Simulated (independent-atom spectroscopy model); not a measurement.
**X-ray reflectivity of TaN / Co / GaAs**

Model calculation of the specular X-ray reflectivity by Parratt recursion with Névot-Croce roughness and Henke factors; no beam divergence or background; θ is the grazing angle of incidence, not 2θ. Photon energy 17479.3 eV; layers from the top.

```csv
layer,density (g/cm³),thickness (nm),roughness of its top (nm)
TaN,13.44,1.95,0.65
Co,7.87,41.8,0.31
GaAs,5.32,substrate,0.63
```

| θ (°) | log₁₀ R |
| --- | --- |
| 0.06 | -0.02 |
| 0.07 | -0.02 |
| 0.08 | -0.03 |
| 0.09 | -0.03 |
| 0.1 | -0.04 |
| 0.11 | -0.04 |
| 0.12 | -0.05 |
| 0.13 | -0.06 |
| 0.14 | -0.06 |
| 0.15 | -0.08 |
| 0.16 | -0.09 |
| 0.17 | -0.12 |
| 0.18 | -0.23 |
| 0.19 | -0.49 |
| 0.2 | -0.84 |
| 0.21 | -0.78 |
| 0.22 | -0.99 |
| 0.23 | -1.22 |
| 0.24 | -1.05 |
| 0.25 | -1.29 |
| 0.26 | -1.50 |
| 0.27 | -1.31 |
| 0.28 | -1.41 |
| 0.29 | -1.72 |
| 0.3 | -1.63 |
| 0.31 | -1.54 |
| 0.32 | -1.72 |
| 0.33 | -1.95 |
| 0.34 | -1.82 |
| 0.35 | -1.76 |
| 0.36 | -1.94 |
| 0.37 | -2.14 |
| 0.38 | -2.03 |
| 0.39 | -1.96 |
| 0.4 | -2.11 |
| 0.41 | -2.32 |
| 0.42 | -2.25 |
| 0.43 | -2.16 |
| 0.44 | -2.26 |
| 0.45 | -2.48 |

The reflectivity stays below one half from 0.19° on. Away from its ends the grid shows 7 minima deeper than 0.02 in log₁₀ R, and log₁₀ R is -2.5 at 0.45°.
